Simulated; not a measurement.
Relaxed Na$_{2}$S (anti-fluorite):

```xyz
6
Lattice="0.0000 6.5678 6.5678 3.2839 0.0000 3.2839 3.2839 3.2839 0.0000" Properties=species:S:1:pos:R:3 pbc="T T T"
Na     1.6420     1.6420     1.6420
Na     1.6420     4.9259     4.9259
Na     4.9259     4.9259     4.9259
Na     4.9259     8.2098     8.2098
S      0.0000     0.0000     0.0000
S      3.2839     6.5678     3.2839
```

The atoms are displaced by Q × the pattern below (from a DFPT mode at L = (0.5, 0.0, 0.0), largest move 1; Q in Å), at fixed cell. (q is in reciprocal vectors of the primitive cell; the cell shown is doubled to hold the pattern.)

| atom | x | y | z |
|---|---|---|---|
| Na1 | -0.577 | 0.577 | 0.577 |
| Na2 | 0.577 | -0.577 | -0.577 |
| Na3 | -0.577 | 0.577 | 0.577 |
| Na4 | 0.577 | -0.577 | -0.577 |

Atoms not listed stay in place.

Level of theory: PBE (plane waves to 420 eV, PAW, scalar-relativistic). k mesh 9×9×9 (Γ-centred), Fermi-Dirac smearing 0.05 eV. Na2S was relaxed with its symmetry unable to fall.

| Q (Å) | −dE/dQ from forces (eV/Å) |
|---|---|
| -0.280 | 3.764 |
| -0.233 | 3.108 |
| -0.187 | 2.469 |
| -0.140 | 1.843 |
| -0.093 | 1.224 |
| -0.047 | 0.611 |
| 0.000 | 0.000 |
| 0.047 | -0.611 |
| 0.093 | -1.224 |
| 0.140 | -1.843 |
| 0.187 | -2.469 |
| 0.233 | -3.108 |
| 0.280 | -3.764 |

### Question
What harmonic wavenumber does the curvature at Q = 0 give?

### Answer
197 cm⁻¹. E″ = 13.09 eV/Å², M = Σ mᵢ|uᵢ|² = 92.0 u, ν̃ = 521.5·√(|E″|/M).

(For displaced atoms, the force is minus the slope of the energy, and its curvature is a force constant, which sets phonon frequencies.)
